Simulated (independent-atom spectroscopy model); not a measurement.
## Angle-resolved photoemission from 0.7 nm TiN on Si

Calculated: angle-resolved photoelectron peak ratio of a uniform film on a substrate, with effective attenuation lengths from TPP-2M inelastic mean free paths (nominal band gaps) corrected for elastic scattering by the single-scattering albedo, Dirac-Hartree-Slater cross sections, magic-angle geometry in the dipole approximation. Angles are from the surface normal. Film TiN (4.8 g/cm³) on Si (2.33 g/cm³), photon energy 1486.7 eV, peaks Ti 2p3/2 (film) and Si 2s (substrate).

Attenuation lengths: 1.70 nm for the film peak in the film, 2.13 nm for the substrate peak in the film and 2.75 nm in the substrate.

The ratio is R = R∞·[1 − exp(−d/(L_f cos θ))]/exp(−d/(L_s cos θ)), with L_f and L_s the first two lengths and R∞ = 3.085 the ratio of the bulk signals, which holds the third.

```
emission angle (°)  film/substrate ratio
                 0                  1.44
                10                  1.47
                20                  1.55
                30                  1.70
                40                  1.97
                45                  2.17
                50                  2.43
                55                  2.80
```
